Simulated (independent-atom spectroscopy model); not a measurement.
Calculated for a thin film: kinematic factor at the mean atomic weight, Rutherford cross section in the laboratory frame with L'Ecuyer screening, area = atoms × cross section. Energy loss, isotope splitting and nuclear resonances are left out, resolution is ideal, and atoms about as light as the ion give no peak. Conditions: 2 MeV ⁴He ions, scattering angle 120°.

Task: Which composition gives this spectrum?

```
energy (keV)  relative intensity
        1801               100.0
        1866                50.8
        1881                62.9
```

In this model the signal per atom, relative to the largest, is 0.397 for the peak at 1801, 0.807 for the peak at 1866, 1.00 for the peak at 1881.

A. YbIn₂Pt
B. YbInPt
C. YbIn₄Pt
D. Yb₂In₂Pt

Result: C. Assignments: 1801 In, 1866 Yb, 1881 Pt. Intensity over signal per atom gives In 100.0/0.397 ≈ 250, Yb 50.8/0.807 ≈ 63, Pt 62.9/1.00 ≈ 63, in the ratio 4 : 1 : 1.
